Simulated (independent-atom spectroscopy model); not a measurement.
Model calculation of the angle-resolved photoelectron peak ratio of a uniform film on a substrate, with effective attenuation lengths from TPP-2M inelastic mean free paths (nominal band gaps) corrected for elastic scattering by the single-scattering albedo, Dirac-Hartree-Slater cross sections, magic-angle geometry in the dipole approximation. Angles are from the surface normal. Film AlAs (3.34 g/cm³) on GaN (6.15 g/cm³), photon energy 1253.6 eV, peaks As 3p3/2 (film) and Ga 3p3/2 (substrate).

Attenuation lengths: 2.28 nm for the film peak in the film, 2.35 nm for the substrate peak in the film and 1.76 nm in the substrate.

Question: The model is R = R∞·[1 − exp(−d/(L_f cos θ))]/exp(−d/(L_s cos θ)), with L_f and L_s the lengths of the film and substrate peaks in the film, and R∞ = 0.7246 the ratio of the two bulk signals. How thick is the film?

| emission angle (°) | film/substrate ratio |
| --- | --- |
| 0 | 0.212 |
| 10 | 0.216 |
| 20 | 0.228 |
| 30 | 0.250 |
| 40 | 0.288 |
| 45 | 0.316 |
| 50 | 0.354 |
| 55 | 0.407 |

Answer: d = 0.59 nm. At normal emission 1 − exp(−d/L_f) = 0.228 and exp(−d/L_s) = 0.778, which gives R ≈ 0.212.
